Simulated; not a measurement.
A starting guess for Si:

```xyz
8
Lattice="-3.3180 3.3180 3.3180 3.3180 -3.3180 3.3180 3.3180 3.3180 -3.3180" Properties=species:S:1:pos:R:3 pbc="T T T"
Si     0.6656     0.6656     0.6656
Si    -0.6656     2.6524     0.6656
Si     0.6656    -0.6656     2.6524
Si     2.6524     0.6656    -0.6656
Si     2.6524     2.6524     2.6524
Si     0.6656     3.9836    -0.6656
Si    -0.6656     0.6656     3.9836
Si     3.9836    -0.6656     0.6656
```

### Question
What pressure and largest force component does r²SCAN (plane waves, PAW) find here?

### Answer
0.8 GPa and 0.06 eV/Å.

### Question
Cell and atoms are relaxed under the start's symmetry. What changes?

### Answer
The volume grows by 0.6 % and the energy changes by 0 meV/atom; space group Ia-3. Structure at the end of this first relaxation, on a coarse k-mesh:
```xyz
8
Lattice="-3.3246 3.3246 3.3246 3.3246 -3.3246 3.3246 3.3246 3.3246 -3.3246" Properties=species:S:1:pos:R:3 pbc="T T T"
Si     0.6688     0.6688     0.6688
Si    -0.6688     2.6558     0.6688
Si     0.6688    -0.6688     2.6558
Si     2.6558     0.6688    -0.6688
Si     2.6558     2.6558     2.6558
Si     0.6688     3.9934    -0.6688
Si    -0.6688     0.6688     3.9934
Si     3.9934    -0.6688     0.6688
```

The workflow started from an entry of the Crystallography Open Database (COD), which files this formula under 3 space groups. It is not the phase usual at ambient conditions (space group No. 227). The cell was relaxed with r²SCAN under the symmetry of its start; whether a distortion lowers the energy is not shown.

Potentials: the later of the program's two PAW sets.
